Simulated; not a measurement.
**All-electron card of LaPt**

```xyz
4
Lattice="1.9925 -5.5829 0.0000 1.9925 5.5829 0.0000 0.0000 0.0000 4.5463" Properties=species:S:1:pos:R:3 pbc="T T T"
La    1.9925   -4.0686    3.4097
La    1.9925    4.0686    1.1366
Pt    1.9925   -1.0183    3.4097
Pt    1.9925    1.0183    1.1366
```

Atom numbers follow the list: La1, La2, Pt3, Pt4.

The cell is the one relaxed in the Materials Project (mp-1002104), not relaxed further here; entries there can be hypothetical.

Spin–orbit coupling is left out, though it moves levels of the heavy atoms by tenths of an eV or more.

All numbers are computed: DFT, PBE, all-electron LAPW, scalar-relativistic; DFT, PBE, PAW with the program's default frozen-core files, scalar-relativistic.

For LAPW: a Γ-centred 10×10×8 k mesh, Fermi–Dirac smearing of 0.08 eV, basis error target 0.5 meV/atom, no spin polarisation. PAW takes a cutoff of 420 eV at this cell. The runs share mesh, smearing and spin set-up. Values come from LAPW unless marked.

```json
{"Löwdin charges (with 0.14 e of the cell spilling out of the atomic basis, so their sizes and signs hang on that basis)": "La1 0.01, Pt3 0.06 e", "Stress xx, yy, zz (compression positive)": "1.04, 1.03, 1.09 GPa", "Largest force": "0.025 eV/Å on Pt4", "Pressure at this cell": "1.06 GPa", "Density of states at the Fermi level (0.2 eV bin)": "3.22 states/eV per cell", "Volume per atom": "25.29 Å³"}
```

Question: Band gap: what does the calculation give?

Answer: none: bands cross the Fermi level, a metal.

Question: Predict this quantity. Bader charges (from the PAW run).

Answer: La1 +1.42, Pt3 -1.42 e.

Cost: of two timed runs behind this (inputs of 4 atoms), the shorter took 58 s of wall time and the longer 6.6 min, on one thread (processor not recorded). The program was a development build.
